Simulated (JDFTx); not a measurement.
An input for JDFTx (a modified build) (Cs(110), linear PCM (GLSSA13), water, 1 M NaF; bohr, hartree) and the course of its log:

```
lattice \
  10.5518317776 0.0000000000 0.0000000000 \
  0.0000000000 14.9225435965 0.0000000000 \
  0.0000000000 0.0000000000 46.1093174409
coords-type Lattice
ion Cs 0.5000000000 0.5000000000 -0.1716328560 0
ion Cs 0.0000000000 0.0000000000 -0.0572109520 0
ion Cs 0.5000000000 0.5000000000 0.0572109520 0
ion Cs 0.0000000000 0.0000000000 0.1716328560 0
ion-species pseudo/cs_pbe_v1.upf
elec-cutoff 20 100
elec-ex-corr gga-PBE
coulomb-interaction Slab 001
coulomb-truncation-embed 0 0 0
kpoint-folding 4 4 1
elec-smearing Fermi 0.01
elec-n-bands 28
electronic-scf nIterations 100 energyDiffThreshold 1e-08
fluid LinearPCM
pcm-variant GLSSA13
fluid-solvent H2O
fluid-cation Na+ 1
fluid-anion F- 1
fluid-minimize nIterations 400 knormThreshold 1e-12
wavefunction read vac.wfns
elec-initial-eigenvals vac.eigenvals
dump-name f0.$VAR
dump End State Ecomponents EigStats BandEigs Forces ElecDensity IonicPositions Fillings Kpoints Dtot FluidDebug BoundCharge FluidDensity
```

```
[one cycle in 5 is shown, and the last three; fluid-solver lines are left out]
	FillingsUpdate:  mu: -0.057666562  nElectrons: 36.000000
SCF: Cycle:  0   F: -81.593896467602903   dF: -9.140e-03   |Residual|: 1.402e-02   |deigs|: 1.233e-03
	FillingsUpdate:  mu: -0.060266052  nElectrons: 36.000000
SCF: Cycle:  5   F: -81.598041509130397   dF: -8.518e-05   |Residual|: 8.650e-03   |deigs|: 5.493e-04
	FillingsUpdate:  mu: -0.059678086  nElectrons: 36.000000
SCF: Cycle: 10   F: -81.598421372323884   dF: -4.858e-03   |Residual|: 6.956e-03   |deigs|: 2.493e-03
	FillingsUpdate:  mu: -0.059670542  nElectrons: 36.000000
SCF: Cycle: 15   F: -81.599573813005151   dF: -3.869e-05   |Residual|: 9.387e-03   |deigs|: 5.955e-04
	FillingsUpdate:  mu: -0.057792072  nElectrons: 36.000000
SCF: Cycle: 20   F: -81.601160991183534   dF: -1.214e-02   |Residual|: 7.269e-03   |deigs|: 6.582e-03
	FillingsUpdate:  mu: -0.055487386  nElectrons: 36.000000
SCF: Cycle: 25   F: -81.602286161274506   dF: -1.540e-04   |Residual|: 1.050e-02   |deigs|: 6.062e-04
	FillingsUpdate:  mu: -0.060680700  nElectrons: 36.000000
SCF: Cycle: 30   F: -81.600939270482968   dF: +1.772e-03   |Residual|: 5.411e-03   |deigs|: 9.249e-03
	FillingsUpdate:  mu: -0.059998045  nElectrons: 36.000000
SCF: Cycle: 35   F: -81.602320387432954   dF: +4.273e-04   |Residual|: 4.659e-03   |deigs|: 7.300e-04
	FillingsUpdate:  mu: -0.061307189  nElectrons: 36.000000
SCF: Cycle: 40   F: -81.602390917443344   dF: -2.825e-04   |Residual|: 4.450e-03   |deigs|: 9.064e-04
	FillingsUpdate:  mu: -0.057762387  nElectrons: 36.000000
SCF: Cycle: 45   F: -81.602472757319347   dF: +4.399e-04   |Residual|: 6.293e-03   |deigs|: 4.398e-04
	FillingsUpdate:  mu: -0.056832335  nElectrons: 36.000000
SCF: Cycle: 50   F: -81.600514956787151   dF: -1.476e-04   |Residual|: 6.275e-03   |deigs|: 6.013e-04
	FillingsUpdate:  mu: -0.057628844  nElectrons: 36.000000
SCF: Cycle: 55   F: -81.603735247444504   dF: -2.411e-04   |Residual|: 7.547e-03   |deigs|: 2.032e-04
	FillingsUpdate:  mu: -0.057077576  nElectrons: 36.000000
SCF: Cycle: 60   F: -81.602613603274165   dF: -2.653e-04   |Residual|: 6.735e-03   |deigs|: 4.085e-04
	FillingsUpdate:  mu: -0.056671935  nElectrons: 36.000000
SCF: Cycle: 65   F: -81.602079204436691   dF: -2.701e-03   |Residual|: 6.608e-03   |deigs|: 2.528e-03
	FillingsUpdate:  mu: -0.058896765  nElectrons: 36.000000
SCF: Cycle: 70   F: -81.604732320249781   dF: +1.187e-03   |Residual|: 7.390e-03   |deigs|: 1.206e-03
	FillingsUpdate:  mu: -0.061116648  nElectrons: 36.000000
SCF: Cycle: 75   F: -81.604264030397957   dF: -6.313e-04   |Residual|: 4.357e-03   |deigs|: 3.553e-03
	FillingsUpdate:  mu: -0.058308139  nElectrons: 36.000000
SCF: Cycle: 80   F: -81.607070284578015   dF: -4.745e-04   |Residual|: 1.035e-02   |deigs|: 1.279e-03
	FillingsUpdate:  mu: -0.053504132  nElectrons: 36.000000
SCF: Cycle: 85   F: -81.610886624441250   dF: -2.368e-03   |Residual|: 2.236e-02   |deigs|: 5.331e-03
	FillingsUpdate:  mu: -0.057097052  nElectrons: 36.000000
SCF: Cycle: 90   F: -81.601728412370719   dF: +8.787e-04   |Residual|: 6.806e-03   |deigs|: 1.016e-03
	FillingsUpdate:  mu: -0.059924879  nElectrons: 36.000000
SCF: Cycle: 95   F: -81.608977208920834   dF: -5.358e-03   |Residual|: 1.103e-02   |deigs|: 4.709e-03
	FillingsUpdate:  mu: -0.060616779  nElectrons: 36.000000
SCF: Cycle: 97   F: -81.607622940005470   dF: +2.859e-03   |Residual|: 9.372e-03   |deigs|: 4.539e-03
	FillingsUpdate:  mu: -0.060731813  nElectrons: 36.000000
SCF: Cycle: 98   F: -81.607179860017155   dF: +4.431e-04   |Residual|: 9.004e-03   |deigs|: 5.020e-04
	FillingsUpdate:  mu: -0.060769372  nElectrons: 36.000000
SCF: Cycle: 99   F: -81.605654668899035   dF: +1.525e-03   |Residual|: 7.454e-03   |deigs|: 1.325e-03
SCF: None of the convergence criteria satisfied after 100 iterations.
IonicMinimize: Iter:   0  F: -81.605654668899035  |grad|_K:  0.000e+00
IonicMinimize: Converged (|grad|_K<1.000000e-04).
```

This run gave no converged result. The electronic loop ended without meeting its threshold, so the last energy, levels and forces aren't results.
